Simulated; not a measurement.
Te (P3_221), relaxed with r²SCAN+D4 (plane waves, PAW): a = b = 4.517 Å, c = 5.924 Å, α = β = 90.00°, γ = 120.00°.

| Quantity | Result |
|---|---|
| gap (eV) | 0.41 |

### Question
The same phase is relaxed and computed with r²SCAN in the same code. What are the cell and these values now?

### Answer
a = 4.6262 Å, b = 4.6262 Å, c = 5.9030 Å, α = 90.00°, β = 90.00°, γ = 120.00°.

- gap (eV): 0.55

Not the usual ambient phase: Te, P3_221 (Te on 3a). Weakly bound layers, chains or molecules computed without a dispersion correction, so cells and soft constants are ill determined: Te, P3_221 (Te on 3a) with r²SCAN. All cells were relaxed under the symmetry of their starts (and spin orders); stability against distortions was not tested throughout. Scalar-relativistic: spin–orbit coupling is off unless named, which matters more the heavier the elements.

Potentials: the later of the program's two PAW sets.

The program is a plane-wave DFT code.
